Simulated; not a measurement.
BiAu2, a known structure type with other elements, at an estimated volume

```yaml
crystal:
  lattice:
    - [-2.32957, 3.71195, 4.08121]
    - [4.65914, 0.00000, 0.00000]
    - [2.32957, 3.71195, -4.08121]
  atoms:
    - { symbol: Bi, position: [0.80000, 0.55000, 0.70000] }
    - { symbol: Bi, position: [0.20000, 0.45000, 0.30000] }
    - { symbol: Au, position: [0.22000, 0.16000, 0.90000] }
    - { symbol: Au, position: [0.60000, 0.16000, 0.28000] }
    - { symbol: Au, position: [0.78000, 0.84000, 0.10000] }
    - { symbol: Au, position: [0.40000, 0.84000, 0.72000] }
```

The numbers come from plane-wave PAW DFT: r2SCAN, no spin polarisation, 500 eV, 8×8×8 Γ-centred k points, fermi-dirac occupations (width 0.0181 eV). Nothing was relaxed.

Task: Give the Bader charges.

Result: Bader charges in e: Bi +0.65, Au -0.32. In the mean Bi gives up most and Au takes most.

Task: What does the stress say?

Result: The pressure is -3.9 GPa (compression positive), so with the atoms held at these fractions the cell would first shrink.

Task: Is it stable against the elements?

Result: 0.12 eV an atom against the elements' usual phases (free molecules for gases, crystals otherwise, with no correction for O₂ or N₂), so at this geometry it isn't bound against them. Relaxing would lower it.

Task: Metal or insulator?

Result: It is a metal, with about 2.6 states/eV a cell as the mean within 0.25 eV of the Fermi level, mostly Bi p (54 %), Au s (20 %) and Au d (15 %).

Origin: a known structure type with other elements, at an estimated volume, so it need not be a known compound.

Run time: the run behind this (6 atoms in its input) took 2.5 min (wall time) on one thread (processor not recorded). The program was a development build.
